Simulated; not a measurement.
Values for one crystal, relaxed and computed with DFT-r²SCAN with PAW potentials; other levels are named.

```yaml
volume_per_atom: 10.50 Å³
band_gap: 4.36 eV (smallest direct gap 4.39 eV)
mechanical_stability: stable (all eigenvalues of C positive)
HSE06 gap on the r²SCAN cell: 5.42 eV
Electron effective mass, band 1 of 2 at the edge: 2.9 along x, 0.63 along z (mₑ)
zone_centre_stability: no imaginary mode at Γ
Static dielectric constant ε0 (ions relaxed, cell fixed): 39.4 (xx = yy), 34.5 (zz)
```

Problem. Which of these materials gives this?
A) FeBiO3, R3c (Fe on 6a, Bi on 6a, O on 18b)
B) CdO, rock salt
C) TiPbO3, P4mm (Ti on 1b, Pb on 1a, O on 2c, O on 1b)
D) LiTaO3, R3c (Li on 6a, Ta on 6a, O on 18b)

Solution. D, LiTaO3, R3c (Li on 6a, Ta on 6a, O on 18b)

The cell was relaxed with r²SCAN under the symmetry of its start. The run is not spin-polarised. Spin–orbit coupling is left out wherever it is not named.

Potentials: the earlier of the program's two PAW sets.
